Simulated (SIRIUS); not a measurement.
Input and output of a self-consistent single point for TaN (P6/mmm, 6 atoms in the cell; from COD 9008975) (SIRIUS).

All values come from this method and carry its errors: PBE, SSSP 1.1.2 precision PBE pseudopotentials (plane waves; SIRIUS 7.12.0).

```
TaN
1.0
    5.19100     0.00000     0.00000
   -2.59550     4.49554     0.00000
    0.00000     0.00000     2.90800
Ta N
3 3
Direct
  0.00000   0.00000   0.00000
  0.33333   0.66667   0.50000
  0.66667   0.33333   0.50000
  0.50000   0.00000   0.00000
  0.50000   0.50000   0.00000
  0.00000   0.50000   0.00000
```

Reference input (self-consistent single point, DFT, PBE, plane waves, SSSP 1.1.2 precision PBE pseudopotentials): parameters.ngridk = 4 4 6; parameters.xc_functionals = [XC_GGA_X_PBE, XC_GGA_C_PBE]; parameters.gk_cutoff = 9.487 1/bohr; parameters.pw_cutoff = 30 1/bohr; parameters.shiftk = 1 1 1; parameters.smearing = fermi_dirac; parameters.smearing_width = 0.00367493 Ha; potentials = SSSP 1.1.2 precision PBE pseudopotentials; parameters.electronic_structure_method = pseudopotential; parameters.num_bands = 32; parameters.num_mag_dims = 0; parameters.num_dft_iter = 100. This run's input differs from it in these lines:

```diff
@@ -14,4 +14,4 @@
     "xc_functionals": ["XC_GGA_X_PBE", "XC_GGA_C_PBE"],
-    "gk_cutoff": 9.487,
-    "pw_cutoff": 30.0,
+    "gk_cutoff": 6.0,
+    "pw_cutoff": 18.974,
     "ngridk": [4, 4, 6],
```

The program printed (abridged):

```
[find] density tolerance         : 1e-06
[find] total energy tolerance    : 1e-07
[find] iter_solver_tol (initial) : 0.01
[find] iter_solver_tol (target)  : 1e-13
[find] num_dft_iter              : 100
Charges and magnetic moments
--------------------------------------------------------------------------------
total charge          : 54.000000
[find] | SCF iteration   0 out of 100|
[diagonalize] iterative solver tolerance (occupied, empty): 0.01 0.01
[diagonalize] average number of iterations: 2
[find] Charges and magnetic moments
[find] total charge          : 54.000000
[find] Energy
[find] smearing (-TS)                 :      -0.00102932
   [... lines left out ...]

[find] Charges and magnetic moments
[find] total charge          : 54.000000
[find] Energy
[find] smearing (-TS)                 :      -0.00085323
[find] Total energy                   :    -243.87461683 (Ha),    -487.74923366 (Ry)
[find] Free energy (E-TS)             :    -243.87547006 (Ha),    -487.75094012 (Ry)
[find] band gap (eV)                  :       0.00000000
[find] Efermi                         :       0.72523557
[find] iteration : 15, RMS (target) : 9.8702e-07 (1.0000e-06) , energy difference (target) : -8.2423e-11 (1.0000e-07)
[find] bands are converged : true
[find] iterative solver converged : true
[find] converged after 16 SCF iterations!
[find] Charges and magnetic moments
[find] total charge          : 54.000000
[find] Energy
[find] smearing (-TS)                 :      -0.00085323
[find] Total energy                   :    -243.87461683 (Ha),    -487.74923366 (Ry)
[find] Free energy (E-TS)             :    -243.87547006 (Ha),    -487.75094012 (Ry)
[find] band gap (eV)                  :       0.00000000
[find] Efermi                         :       0.72523557
[ground_state] === stress tensor components [kbar] ===
[ground_state] === stress_total ===
[ground_state]   314.407035    0.000000    0.000000
[ground_state]     0.000000  314.407017   -0.000000
[ground_state]     0.000000   -0.000000  299.842793
[ground_state] ==== total Forces in Ha/bohr =====
[ground_state] atom:    0, force:       0.0000000      0.0000000      0.0000000
   [... zero for the other atoms too ...]
```

The run converged in 16 iterations. SIRIUS prints the stress tensor with tension positive. Against the reference run the free energy rises by 1.06 eV/atom and the pressure goes from 9.28 to -30.96 GPa.

The starting cell comes from an entry of a crystal-structure database; it serves only as a starting point and was not checked for soundness. This run is one point of a test of settings, so its values need not be converged; read them against the reference run alone. No clean gap shows at this smearing width and mesh (spacing up to 0.36 Å⁻¹); the mesh is coarse for partly filled bands, so the values carry mesh errors.

Cost on one core: very roughly 28 core-seconds.

At a cut-down plane-wave cutoff the stress holds a Pulay term: a spurious tension from the incomplete basis, which lowers the pressure; energies, forces and gaps of such rows are unconverged too.
